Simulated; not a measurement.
**A failed SCF run of Fe2Ni4SeS7**

Fe2Ni4SeS7 is taken as a small cell with a point defect and displaced atoms (not relaxed), 14 atoms in the cell.

Theory: DFT, LDA, PAW, plane waves, scalar-relativistic.

```yaml
crystal:
  lattice:
    - [-0.060205, 4.724957, 4.820587]
    - [4.593598, 0.081833, 4.678548]
    - [4.599669, 4.588988, 0.075763]
  atoms:
    - { symbol: Fe, position: [0.105805, 0.127991, 0.134236] }
    - { symbol: Fe, position: [0.878612, 0.883852, 0.860542] }
    - { symbol: Ni, position: [0.527379, 0.482496, 0.492541] }
    - { symbol: Ni, position: [0.036016, 0.504348, 0.431087] }
    - { symbol: Ni, position: [0.500797, 0.516175, 0.020786] }
    - { symbol: Ni, position: [0.493276, 0.982925, 0.535562] }
    - { symbol: Se, position: [0.251302, 0.267201, 0.256688] }
    - { symbol: S, position: [0.290634, 0.756903, 0.699879] }
    - { symbol: S, position: [0.204577, 0.243607, 0.774717] }
    - { symbol: S, position: [0.761227, 0.297532, 0.687336] }
    - { symbol: S, position: [0.70041, 0.289798, 0.211438] }
    - { symbol: S, position: [0.71953, 0.753125, 0.752044] }
    - { symbol: S, position: [0.297413, 0.718098, 0.230182] }
    - { symbol: S, position: [0.716768, 0.773731, 0.26615] }
hamiltonian:
  xc: lda
  pseudopotentials: { kind: paw }
basis:
  ecutwfc: 420
kpoints:
  mp_grid: { grid: [2, 3, 3] }
scf:
  occupations: { method: fermi_dirac, width: 0.05 }
  lower_state_search: "off"
  algorithm: density_mixing
  max_iter: 80
  mixing: { algorithm: broyden, ndim: 2, beta: 0.3, preconditioner: none }
output:
  forces: true
  stress: true
```

The starting density is a sum of atomic densities corrected by a trained network, so it is already close to self-consistency.

Spin is off, though the compound may be magnetic.

Command:
```sh
dft run input.yaml --threads 2 --pin off --max-ram 5120MiB --backend cpu --events-out ev --progress --plain --runs-dir out
```

It took 4.2 min on 2 threads of Intel(R) Xeon(R) Processor @ 2.50GHz (Skylake/Cascade Lake), with other jobs on the host, peak memory 0.6 GiB.

```csv
iteration,Harris–Foulkes energy + 43405 (eV),density residual (eV)
1,0.2018,1.94e-01
2,0.1375,3.05e+00
3,0.2185,6.23e-01
4,0.2294,3.44e-01
5,0.2187,8.52e-01
6,0.1993,1.20e+00
8,0.0144,6.12e+00
15,-26.4223,6.68e+02
23,-73.3828,9.45e+02
30,-145.7765,9.88e+02
32,-132.6241,1.83e+03
37,-94.5762,1.20e+03
44,-131.5873,1.82e+03
51,-77.5969,1.01e+03
58,-151.2620,1.01e+03
66,-151.1580,1.01e+03
73,-94.5547,1.20e+03
76,-131.5695,1.82e+03
77,-94.6279,1.20e+03
78,-151.0309,1.01e+03
79,-77.6470,1.01e+03
80,-131.5649,1.82e+03
```

The run ends with: did not converge after 80 iterations: dr2 = 1.82e3 (threshold 1.00e-7), under the density mixer `broyden` [...]

What is the cause, and what cures it?

The run falls into a cycle of 4 steps and the residual stays around 1e+03 eV: the energy estimate swings by 73 eV, and the same densities come round again, as the steps overshoot. The setting at fault is “Broyden, β 0.3, history 2, no preconditioner”: with the default settings (MSR1 mixing, preconditioner Kerker) the same cell converges in 9 iterations, with no gap on the k-mesh. Changes that cure it: mixing history raised to 8 (20 iterations); Kerker preconditioner added (63 iterations); a switch to direct minimisation allowed after 20 iterations, with a limit of 80 (32 iterations); β lowered to 0.075 (75 iterations).
